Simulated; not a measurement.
GaNi$_{3}$N:
```cif
data_GaNNi3
_chemical_formula_sum 'Ga1 N1 Ni3'
_space_group_name_H-M_alt 'Pm-3m'
_space_group_IT_number 221
_space_group_name_Hall '-P 4 2 3'
_cell_length_a 3.73031
_cell_length_b 3.73031
_cell_length_c 3.73031
_cell_angle_alpha 90.000
_cell_angle_beta 90.000
_cell_angle_gamma 90.000
loop_
_atom_site_label
_atom_site_type_symbol
_atom_site_symmetry_multiplicity
_atom_site_Wyckoff_symbol
_atom_site_fract_x
_atom_site_fract_y
_atom_site_fract_z
_atom_site_occupancy
Ga1 Ga 1 a 0.00000 0.00000 0.00000 1
N1 N 1 b 0.50000 0.50000 0.50000 1
Ni1 Ni 3 c 0.00000 0.50000 0.50000 1
```

Relaxed with PBEsol.

**Question.** Decompose the optical modes at the zone centre into irreducible representations, and say which are infrared and Raman allowed.

**Answer.** Point group m-3m: Γ_opt = 3T1u + T2u. Infrared: T1u. Raman: none.

**Question.** Assign frequencies (DFPT, DFT-PBEsol with PAW potentials).

**Answer.** T2u 35i, T1u 145, T1u 191, T1u 613 cm⁻¹.

The cell is a constructed one: a structure type filled with these elements; neither database checked (COD, Materials Project) lists it. Its standing as an ambient phase is unchecked. The PBEsol relaxation kept the symmetry of its start; phonons show weakly imaginary modes. The workflow began spin-polarised and lost its moments. As this level gives no gap, phonon frequencies hold no LO–TO term and depend on the k-mesh and smearing (Fermi–Dirac, 0.1 eV here).

Potentials: the earlier of the program's two PAW sets. The files were generated under PBE; for other functionals the program regenerates the frozen cores, and for LDA and PBEsol the local potential too.
